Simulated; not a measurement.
This input for TlAt in the CsCl-type structure was spoiled on purpose:

```yaml
crystal:
  lattice:
    - [4.3618923389, 0.0, 0.0]
    - [0.0, 4.3618923389, 0.0]
    - [0.0, 0.0, 4.3618923389]
  atoms:
    - { symbol: Tl, position: [0.0, 0.0, 0.0] }
    - { symbol: At, position: [0.5, 0.5, 0.5] }
basis:
  ecutwfc: 600
  ecutrho_ratio: 5
kpoints:
  mp_grid: { grid: [6, 6, 6] }
hamiltonian:
  xc: pbe
scf:
  max_iter: 50
output:
  forces: true
  stress: true
```

Launched as:
```sh
dft run input.yaml --threads 2 --pin off --max-ram 3072MiB --backend cpu --events-out ev --progress --plain --runs-dir out
```

Question: What is wrong with it?

Answer: No occupation method. Against the sound input: scf.occupations: {"method": "gaussian", "width": 0.05} → null (the cap on iterations is only a precaution).

What the program printed:

```
Error: YAML parse error: `scf.occupations.method` is required: fixed only where the cell keeps a band gap throughout the run, explicit beside scf.occupations.values (under evaluate: without them), else a smearing such as fermi_dirac (scf.occupations.width is optional; its entry in the input reference gives the default)
```

The input was refused before any iteration. Run time: 0.02 s on 2 threads of Arm Neoverse V2, with other jobs on the host, peak memory 0.022 GiB. The run before the change (PBE, 600 eV, 6×6×6 mesh) gave:

```tsv
run	P (GPa)	gap on the mesh (eV)	cell moment (μB)	largest force component (eV/Å)
sound	0.0	1.36	–	0.000
```

The cell came from substitution into a structure type; no database entry of this phase was matched, which doesn't show that none exists.

Of that run: Semilocal functionals underestimate band gaps, commonly by a third or more. The cutoff lies a little under the one recommended for one of the datasets.
